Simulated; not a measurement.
Zr$_{2}$F$_{2}$N:
```
CELL_PARAMETERS angstrom
      3.12838     0.00000     0.00000
     -1.56419     2.70926     0.00000
      0.00000     0.00000    37.00000
ATOMIC_POSITIONS crystal
  F  0.00000 0.00000 0.42609
  Zr 0.66667 0.33333 0.46335
  N  0.00000 0.00000 0.50000
  Zr 0.33333 0.66667 0.53665
  F  0.00000 0.00000 0.57391
```
The run is spin-polarised; directions of the spins, atom by atom: 0 ↑ 0 ↑ 0.
Free-standing layer in the xy plane with vacuum along z and no interaction between images.

Relaxed with r²SCAN+D4. Special points in fractions of this cell's reciprocal vectors: Γ (0.000, 0.000, 0.000); M (0.500, 0.000, 0.000); K (0.333, 0.333, 0.000).

**Question.** List the band energies nearest the Fermi level at these points for DFT-r²SCAN+D4 with PAW potentials.

**Answer.** In eV from the Fermi level; about four levels below and three above (degenerate sets whole), none deeper than 8.9 eV; points with the same levels are listed once.

```
k                            below           above
---  -----------------------------  --------------
Γ ↑        -5.55 -4.96 -4.96 -1.22  0.57 0.57 0.83
M ↑        -6.46 -5.39 -4.90 -2.59  0.22 2.24 3.29
K ↑  -5.83 -5.83 -5.31 -0.83 -0.83  2.39 2.39 2.82
Γ ↓        -5.41 -4.84 -4.84 -0.54  0.91 0.91 1.42
M ↓        -6.43 -5.26 -4.83 -2.06  0.96 2.55 3.63
K ↓  -5.78 -5.78 -5.23 -0.04 -0.04  2.75 2.75 2.91
```

Space group P-3m1 (M2XT2 MXene (hcp sites)-type). The layer was typed in or built on a layer type; whether it exists free-standing was not checked. The cell was relaxed with r²SCAN+D4 under the symmetry of its start; whether a distortion lowers the energy is not shown. The final state is ferromagnetic, not a proven ground state. Other orbital occupations within this spin state were not tried. No Hubbard U is applied. Scalar-relativistic: spin–orbit coupling is off unless named, which matters more the heavier the elements.

Potentials: the later of the program's two PAW sets.
